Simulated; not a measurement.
Problem. SrSnO₃ (cubic perovskite, space group No. 221) is relaxed with the unnamed program at the HSE06 level (PAW). What lattice parameters of the conventional cell result?

Solution. a = 4.055 Å.

Problem. Is it a metal or does it have a gap at this level?

Solution. A gap of 3.21 eV, indirect.

Space group Pm-3m (cubic perovskite). The cell is a constructed one: a structure type filled with these elements; the Crystallography Open Database files this formula in space group No. 221, but the cells were not matched. Whether it is the stable phase at ambient conditions was not checked. The HSE06 relaxation kept the symmetry of its start; its stability against distortions is not shown here. The hybrid was solved on a coarse mesh, the path and, where they were found, the r²SCAN edge points; its band edges are the extreme levels among these. Scalar-relativistic: spin–orbit coupling is off unless named, which matters more the heavier the elements.

Potentials: the later of the program's two PAW sets.
